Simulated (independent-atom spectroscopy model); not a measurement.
**X-ray fluorescence of MnSnB₂O₆**

Material: MnSnB₂O₆, density 4.765 g/cm³ (from a cell in the Crystallography Open Database). Calculated with the Sherman equation for a thick sample under monochromatic light: primary fluorescence only, ideal detector. Only a fixed set of main lines is modelled (Kα, Kβ; from Sc Lℓ, Lη, Lα, Lβ1-4,6,15, Lγ1-3; from Gd Mα and Mβ, which are rough), and Siegbahn partners within 80 eV are merged at their weighted mean. Lines under 1 keV or 0.3 % are left out.

Conditions: 30 keV photons, incidence 45°, take-off 45° from the surface.

| energy (keV) | assignment | relative intensity | depth (μm) |
| --- | --- | --- | --- |
| 3.443 | Sn Lα1,2 | 0.73 | 4.8 |
| 3.663 | Sn Lβ1 | 0.44 | 5.6 |
| 5.895 | Mn Kα1,2 | 0.48 | 5.5 |
| 25.044 | Sn Kα2 | 53.1 | 58 |
| 25.271 | Sn Kα1 | 100.0 | 59 |
| 28.471 | Sn Kβ1,3 | 30.4 | 63 |
| 29.111 | Sn Kβ2 | 5.8 | 64 |

The depth is the 1/e sampling depth of each line in this geometry.

Question: How do the shares of the listed intensity compare with the atomic fractions?

Answer: Sn: 99.7 % of the intensity, 10.0 % of the atoms; Mn: 0.3 % of the intensity, 10.0 % of the atoms. Excitation, fluorescence yield and absorption in the matrix differ from line to line. No peak is listed for B, O (not excited, outside the range or under the cut).
